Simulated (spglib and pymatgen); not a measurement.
Space group P3m1 (No. 156); a = b = 3.8068 Å, c = 62.2948 Å, α = β = 90.00°, γ = 120.00°

```csv
atom,site,symmetry,x,y,z
Zn,1b,3m.,0.3333,0.6667,0.4501
Zn,1b,3m.,0.3333,0.6667,0.9500
Zn,1a,3m.,0.0000,0.0000,0.8500
Zn,1c,3m.,0.6667,0.3333,0.4000
Zn,1c,3m.,0.6667,0.3333,0.9001
Zn,1a,3m.,0.0000,0.0000,0.3000
Zn,1b,3m.,0.3333,0.6667,0.3500
Zn,1c,3m.,0.6667,0.3333,0.7000
Zn,1c,3m.,0.6667,0.3333,0.1000
Zn,1c,3m.,0.6667,0.3333,0.5500
Zn,1a,3m.,0.0000,0.0000,0.6500
Zn,1b,3m.,0.3333,0.6667,0.0500
Zn,1a,3m.,0.0000,0.0000,0.0000
Zn,1b,3m.,0.3333,0.6667,0.2000
Zn,1a,3m.,0.0000,0.0000,0.1500
Zn,1b,3m.,0.3333,0.6667,0.6000
Zn,1a,3m.,0.0000,0.0000,0.5000
Zn,1c,3m.,0.6667,0.3333,0.2500
Zn,1c,3m.,0.6667,0.3333,0.8000
Zn,1b,3m.,0.3333,0.6667,0.7500
S,1a,3m.,0.0000,0.0000,0.3375
S,1c,3m.,0.6667,0.3333,0.8374
S,1c,3m.,0.6667,0.3333,0.1375
S,1b,3m.,0.3333,0.6667,0.6375
S,1c,3m.,0.6667,0.3333,0.5875
S,1b,3m.,0.3333,0.6667,0.9874
S,1a,3m.,0.0000,0.0000,0.0375
S,1b,3m.,0.3333,0.6667,0.0875
S,1c,3m.,0.6667,0.3333,0.7374
S,1c,3m.,0.6667,0.3333,0.9375
S,1c,3m.,0.6667,0.3333,0.4375
S,1c,3m.,0.6667,0.3333,0.2875
S,1b,3m.,0.3333,0.6667,0.2375
S,1a,3m.,0.0000,0.0000,0.5375
S,1a,3m.,0.0000,0.0000,0.8875
S,1b,3m.,0.3333,0.6667,0.4875
S,1b,3m.,0.3333,0.6667,0.3874
S,1b,3m.,0.3333,0.6667,0.7875
S,1a,3m.,0.0000,0.0000,0.6875
S,1a,3m.,0.0000,0.0000,0.1875
```

Primitive lattice vectors (Å):
```
 3.8068   0.0000   0.0000
-1.9034   3.2968   0.0000
 0.0000   0.0000  62.2948
```

Problem. Give the reciprocal lattice vectors (with 2π) and the volume of the Brillouin zone.

Solution. rows in 1/Å:
```
1.6505  0.9529  0.0000
0.0000  1.9058  0.0000
0.0000  0.0000  0.1009
```

Zone volume 0.3173 Å⁻³.

Problem. Reduce the Γ-centred 12×12×1 Monkhorst–Pack mesh by symmetry and time reversal: how many points are left?

Solution. 19 of 144.

The structure is the DFT-relaxed one (GGA, GGA+U or r2SCAN) of Materials Project entry mp-555782. Worked out with spglib and pymatgen to 0.01 Å.
